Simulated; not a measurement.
Input and command of a calculation (plane waves; scalar-relativistic PAW potentials unless the input names others):

```yaml
crystal:
  lattice:
    - [2.435191917, 1.4059587088, 7.5244488477]
    - [-2.435191917, 1.4059587088, 7.5244488477]
    - [0.0, -2.8119174176, 7.5244488477]
  atoms:
    - { symbol: K, position: [0.7424025002, 0.7424025002, 0.7424025002] }
    - { symbol: K, position: [0.2575974998, 0.2575974998, 0.2575974998] }
    - { symbol: Br, position: [0.5, 0.5, 0.5] }
    - { symbol: Cl, position: [0.0, 0.0, 0.0] }
basis:
  ecutwfc: 420
kpoints:
  mp_grid: { grid: [6, 6, 6] }
hamiltonian:
  xc: lda+u
scf:
  occupations: { method: gaussian, width: 0.02 }
  max_iter: 50
output:
  forces: true
  eigenvalues: true
  stress: true
```

```bash
dft run input.yaml --threads 1 --pin off --max-ram 1331MiB --backend cpu --events-out ev --progress --plain --runs-dir out
```

Will this input run?

The program refuses it, because of an unknown functional (hamiltonian.xc: "pbe" → "lda+u"). With the sound run's settings it is accepted.

Abridged log:
```
Error: YAML parse error: error: line 16 column 7: hamiltonian.xc: unknown variant `lda+u`, expected one of `lda`, `lda-pw`, `pw92`, `pbe`, `pbesol`, `rpbe`, `revpbe`, `blyp`, `pbe0`, `revpbe0`, `b3lyp`, `b3lyp5`, `hse06`, `wpbeh`, `hiss`, `lc_wpbe`, `cam_b3lyp`, `hf`, `r2scan`, `r2scanh`, `r2scan0`, `r2scan50`
  --> <input>:16:7
   |
14 |   mp_grid: { grid: [6, 6, 6] }
15 | hamiltonian:
16 |   xc: lda+u
   |       ^ hamiltonian.xc: unknown variant `lda+u`, expected one of `lda`, `lda-pw`, `pw92`, `pbe`, `pbesol`, `rpbe`, `revpbe`, `blyp`, `pbe0`, `revpbe0`, `b3lyp`, `b3lyp5`, `hse06`, `wpbeh`, `hiss`, `lc_wpbe`, `cam_b3lyp`, `hf`, `r2scan`, `r2scanh`, `r2scan0`, `r2scan50`
17 | scf:
18 |   occupations: { method: gaussian, width: 0.02 }
   |
```